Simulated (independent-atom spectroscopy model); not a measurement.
X-ray reflectivity of WO₃ / Pt / SrTiO₃

Model calculation of the specular X-ray reflectivity by Parratt recursion with Névot-Croce roughness and Henke factors; no beam divergence or background; θ is the grazing angle of incidence, not 2θ. Photon energy 6930.3 eV; layers from the top.

```
 layer  density (g/cm³)  thickness (nm)  roughness of its top (nm)
   WO₃             6.49            2.38                       0.52
    Pt            18.61            23.2                       0.79
SrTiO₃             5.12       substrate                       0.52
```

(θ (°), log₁₀ R): (0.090, -0.01), (0.130, -0.02), (0.170, -0.03), (0.210, -0.04), (0.250, -0.04), (0.290, -0.05), (0.330, -0.06), (0.370, -0.08), (0.410, -0.09), (0.450, -0.11), (0.490, -0.13), (0.530, -0.17), (0.570, -0.23), (0.610, -0.35), (0.650, -0.64), (0.690, -0.91), (0.730, -1.21), (0.770, -1.70), (0.810, -1.58), (0.850, -1.76), (0.890, -2.56), (0.930, -2.56), (0.970, -2.22), (1.010, -2.42), (1.050, -3.23), (1.090, -3.79), (1.130, -2.99), (1.170, -2.88), (1.210, -3.04), (1.250, -3.41), (1.290, -4.01), (1.330, -3.60), (1.370, -3.21), (1.410, -3.16), (1.450, -3.47), (1.490, -4.70), (1.530, -3.89), (1.570, -3.35), (1.610, -3.31), (1.650, -3.66)

The reflectivity stays below one half from 0.61° on. Away from its ends the grid shows 5 minima deeper than 0.02 in log₁₀ R, and log₁₀ R is -3.7 at 1.65°.
